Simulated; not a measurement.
This cell of SiSe₂ (SiS2 type, space group Ibam) is off equilibrium:

```
SiSe2
1.0
   -3.15068     4.65079     2.92779
    3.15068    -4.65079     2.92779
    3.15068     4.65079    -2.92779
Se Si
4 2
Direct
  0.87171   0.79484   0.66655
  0.37171   0.70516   0.07686
  0.62829   0.29484   0.92314
  0.12829   0.20516   0.33345
  0.75000   0.75000   0.00000
  0.19087   0.18000   0.94344
```

Method: PBEsol (plane waves to 420 eV, PAW, scalar-relativistic). k mesh 6×6×6 (Γ-centred), Fermi-Dirac smearing 0.05 eV. The energy includes the smearing's −TS. Compression counts positive. SiSe2 was relaxed with its symmetry unable to fall.

Task: Predict the force on every atom, in eV/Å.

Result: 
```tsv
atom	Fx	Fy	Fz
Se1	-4.964	-4.530	-4.877
Se2	-0.756	0.096	-0.495
Se3	0.173	-0.627	-0.462
Se4	-0.828	-0.862	0.256
Si5	0.763	0.691	-1.195
Si6	5.613	5.232	6.773
```

Task: Give the stress tensor in GPa and the pressure.

Result: 
```
   2.68     4.43     4.84
   4.43     2.07     4.41
   4.84     4.41     3.63
```
The pressure, a third of the trace, is 2.79 GPa.

Task: In it atom 6 sits (-0.212, -0.212, -0.212) Å away from its relaxed site. What is its energy relative to the relaxed cell?

Result: 1510 meV/cell.

(A displaced cell: forces are minus the slopes of the energy, force constants its curvatures, and phonons follow from these.)
